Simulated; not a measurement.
Nb2CS2 in space group P-3m1 (No. 164; Nb on 2d, S on 2d, C on 1a), the unnamed program at the PBE level (PAW), all energies at zero smearing, with the estimated change up to a 700 eV cutoff added, with one set of potentials and settings (totals compare only within such a set). Cell of 5 atoms (2 Nb, 2 S, 1 C): -11164.194 eV.

```csv
element,reference phase,E (eV/atom)
Nb,"Im-3m, 1 atoms in the cell",-4552.2836
S,"Fddd, 32 atoms in the cell",-902.0599
C,"P6_3/mmc, 4 atoms in the cell",-250.9479
```

Formation energy per atom, worked out: (-11164.194 − 2×(-4552.2836) − 2×(-902.0599) − 1×(-250.9479))/5 = -0.912 eV/atom (-88 kJ per mol of atoms), at 0 K, without zero-point energy or fitted corrections.

The workflow started from an entry of the Crystallography Open Database (COD), which files this formula under 2 space groups. Its standing as an ambient phase is unchecked. Symmetry was held in the PBE relaxation; whether a distortion lowers the energy is not shown. No spin polarisation was allowed. A crystal of weakly bound layers computed without a dispersion correction: the cell and the soft elastic constants depend strongly on that. The references are the lowest solids computed at this level, not always the standard phases.

Potentials: the later of the program's two PAW sets.
